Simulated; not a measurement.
Input and command of a calculation (plane waves; scalar-relativistic PAW potentials unless the input names others):

```yaml
crystal:
  lattice:
    - [4.8244105805, 0.0, 0.0054573309]
    - [0.0, 2.8001163712, 0.0]
    - [-1.448648877, 0.0, 6.7583448524]
  atoms:
    - { symbol: Nb, position: [0.7658547684, 0.0, 0.3264442521] }
    - { symbol: Nb, position: [0.2341452316, 0.0, 0.6735557479] }
    - { symbol: Rh, position: [0.2687821433, 0.5, 0.3346935731] }
    - { symbol: Rh, position: [0.7312178567, 0.5, 0.6653064269] }
    - { symbol: Rh, position: [0.5, 0.5, 0.0] }
    - { symbol: Rh, position: [0.0, 0.0, 0.0] }
basis:
  ecutwfc: 420
kpoints:
  mp_grid: { grid: [8, 14, 6] }
hamiltonian:
  xc: pbe
  pseudopotentials: { kind: nc }
scf:
  occupations: { method: gaussian, width: 0.1 }
  max_iter: 50
output:
  forces: true
  eigenvalues: true
  stress: true
magnetization:
  spin_polarized: true
  spin_orbit: true
```

```bash
dft run input.yaml --threads 1 --pin off --max-ram 2560MiB --backend cpu --events-out ev --progress --plain --runs-dir out
```

Task: What is wrong with this input?

Result: The program refuses it, because of spin-orbit coupling on scalar files and without noncollinear: true (magnetization: not typed → {"spin_polarized": true, "spin_orbit": true}; hamiltonian.pseudopotentials: not typed → {"kind": "nc"}). Without those keys it is accepted.

Abridged log:
```
Error: 2 input errors — fix all and re-run
  1. inconsistent input (magnetization.spin_orbit, magnetization.noncollinear): true requires noncollinear: true — spin–orbit coupling acts on 2-spinor wavefunctions; set both flags
  2. inconsistent input (magnetization.spin_orbit, hamiltonian.pseudopotentials.kind): true requires a fully-relativistic hamiltonian.pseudopotentials.kind (nc_fr or paw_fr), or kind: all_electron without datasets and paw, which then solves Dirac's equation on LAPW. paw_fr resolves this project's PAW files (source: dft) by j as it reads them
```